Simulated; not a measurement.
ZrH and its competing phases

Level of theory: DFT PBE, scalar-relativistic, plane waves, PAW. Settings: cutoff 420 eV, Γ-centred meshes spaced at most about 0.3 Å⁻¹, and about 0.25 Å⁻¹ or finer for metals (2π included), Gaussian smearing. No spin polarisation.

Energies over the elements count from the elements' standard structures at the same level (H₂ as a molecule), with no fitted energy shifts.

These are static total energies at zero pressure. With hydrogen, zero-point motion can shift formation energies by some tens of meV/atom.

The competitors are the elements and 2 reference phases of this chemical system (from databases or known types: ZrH, ZrH2), relaxed at the same level; other known phases may be missing.

The candidate was reached from: NbC type (Fm-3m).

```
Zr H
1.0
     0.00000    2.29794    2.29794
     2.29794    0.00000    2.29794
     2.29794    2.29794    0.00000
Zr H
1 1
Direct
  0.00000 0.00000 0.00000
  0.50000 0.50000 0.50000
```

Q: Is it stable, and against what?

A: Not the lowest form: another structure of the same formula lies lower. Its formation energy is -0.321 eV/atom. The lowest competing phase at this composition is this:

| phase | space group | source | share of atoms | ΔE_f (eV/atom) |
| --- | --- | --- | --- | --- |
| ZrH | P4_2/mmc (No. 131) | Materials Project | 1.0000 | -0.433 |

The candidate lies 112 meV/atom above this phase. The candidate matches no cell in the subsets of the Crystallography Open Database and the Materials Project at hand. It is metastable at best. Shaken at random and relaxed again it fell by 41 meV/atom, so it probably isn't a firm minimum. It has the rock salt type.
